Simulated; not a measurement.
## Property card for CoAs

CoAs:
```xyz
8
Lattice="5.2442 0.0000 0.0000 0.0000 3.4235 0.0000 0.0000 0.0000 5.7213" Properties=species:S:1:pos:R:3 pbc="T T T"
Co     2.6121     2.5676     1.7414
Co     2.6321     0.8559     3.9799
Co     0.0100     0.8559     4.6020
Co     5.2342     2.5676     1.1193
As     4.2054     2.5676     3.3691
As     1.0388     0.8559     2.3522
As     3.6609     0.8559     0.5085
As     1.5833     2.5676     5.2128
```

Space group Pnma (No. 62); conventional cell a = 5.2442 Å, b = 3.4235 Å, c = 5.7213 Å, α = β = γ = 90.00°.

Method: plane-wave PAW PBEsol. The cell and atoms are relaxed at this level. Other levels are named where they apply.

### Cell and energy

- Volume per atom = 12.84 Å³
- Density = 8.66 g/cm³
- Formation energy from the elements (no fitted shifts) = -0.36 eV/atom

### Electronic structure

- Electronic character = metallic (no gap)
- Density of states at the Fermi level = 0.62 states/eV per atom (mean over ±0.08 eV)
- Gap with spin–orbit coupling = none (metallic)

### Magnetism

Magnetic order: non-magnetic (starting moments vanished)

### Mechanics

Bulk modulus (Birch–Murnaghan fit): 178 GPa
Pressure derivative B′: 4.8
Elastic constants (relaxed ions, GPa): C11 = 289, C22 = 266, C33 = 249, C12 = 162, C13 = 133, C23 = 114, C44 = 90.6, C55 = 117, C66 = 117
Mechanical stability: stable (all eigenvalues of C positive)
Hill bulk and shear moduli: 179 and 87.8 GPa
Young's modulus: 226 GPa
Poisson's ratio: 0.29
Debye temperature from the elastic constants: 452 K

### Phonons

- Highest zone-centre frequency: 307 cm⁻¹
- Zone-centre stability: no imaginary mode at Γ

The first step of the workflow began from a Materials Project structure, measured or hypothetical; the Crystallography Open Database copy checked does not list it. COD files the formula under space group No. 63, so this cell is another polymorph or a model. Whether it is the stable phase at ambient conditions was not checked. The PBEsol relaxation kept the symmetry of its start. The workflow began spin-polarised and lost its moments. As this level gives no gap, shear constants depend on the k-mesh and smearing (Fermi–Dirac, 0.1 eV here). As this level gives no gap, phonon frequencies hold no LO–TO term and depend on the k-mesh and smearing (Fermi–Dirac, 0.1 eV here). On the denser mesh and wider smearing of the elastic run this cell carries a stress of 0.6 GPa. The references are the lowest solids computed at this level, not always the standard phases. Spin–orbit coupling is left out wherever it is not named.

Potentials: the later of the program's two PAW sets.
